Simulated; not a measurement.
# Data sheet: Sb3Au (DFT)

Sb₃Au:
```cif
data_Au2Sb6
_chemical_formula_sum 'Sb6 Au2'
_space_group_name_H-M_alt 'Im-3m'
_space_group_IT_number 229
_space_group_name_Hall '-I 4 2 3'
_cell_length_a 5.91764
_cell_length_b 5.91764
_cell_length_c 5.91764
_cell_angle_alpha 90.000
_cell_angle_beta 90.000
_cell_angle_gamma 90.000
loop_
_atom_site_label
_atom_site_type_symbol
_atom_site_symmetry_multiplicity
_atom_site_Wyckoff_symbol
_atom_site_fract_x
_atom_site_fract_y
_atom_site_fract_z
_atom_site_occupancy
Sb1 Sb 6 b 0.00000 0.00000 0.50000 1
Au1 Au 2 a 0.00000 0.00000 0.00000 1
```
(The calculation used a cell of 4 atoms; values per cell refer to that cell.)

Space group Im-3m (No. 229); conventional cell a = 5.918 Å, b = 5.918 Å, c = 5.918 Å, α = 90.00°, β = 90.00°, γ = 90.00°.

Method: r²SCAN (plane waves, PAW). Geometry: relaxed at this level of theory. Other levels are named where they apply.

**Cell and energy**

```
Quantity                                                       Value
-----------------------------------------------------  -------------
Volume per atom                                             25.90 Å³
Density                                                   9.01 g/cm³
Formation energy from the elements (no fitted shifts)  0.066 eV/atom
```

**Electronic structure**

```
Property                                                                     Value
------------------------------------  --------------------------------------------
Electronic character                                             metallic (no gap)
Density of states at the Fermi level  0.45 states/eV per atom (mean over ±0.08 eV)
Gap with spin–orbit coupling                                       none (metallic)
```

**Mechanics**

```
Quantity                                                                       Value
--------------------------------------------  --------------------------------------
Bulk modulus (Birch–Murnaghan fit)                                          74.1 GPa
Pressure derivative B′                                                           5.0
Elastic constants (relaxed ions, GPa)              C11 = 160, C12 = 30.3, C44 = 14.7
Mechanical stability                          stable (all eigenvalues of C positive)
Hill bulk and shear moduli                                         73.6 and 28.0 GPa
Young's modulus                                                             74.7 GPa
Poisson's ratio                                                                 0.33
Debye temperature from the elastic constants                                   199 K
```

**Phonons**

```
Item                                            Value
-----------------------------  ----------------------
Highest zone-centre frequency                89 cm^-1
Zone-centre stability          no imaginary mode at Γ
```

**Charges**

```
Property                     Result
-------------  --------------------
Bader charges  Sb +0.17, Au -0.50 e
```

The workflow started from an entry of the Crystallography Open Database (COD). Its standing as an ambient phase is unchecked. The r²SCAN relaxation kept the symmetry of its start. As this level gives no gap, shear constants depend on the k-mesh and smearing (Fermi–Dirac, 0.1 eV here). As this level gives no gap, phonon frequencies hold no LO–TO term and depend on the k-mesh and smearing (Fermi–Dirac, 0.1 eV here). The references are the lowest solids computed at this level, not always the standard phases. Scalar-relativistic: spin–orbit coupling is off unless named, which matters more the heavier the elements.

Potentials: the later of the program's two PAW sets.
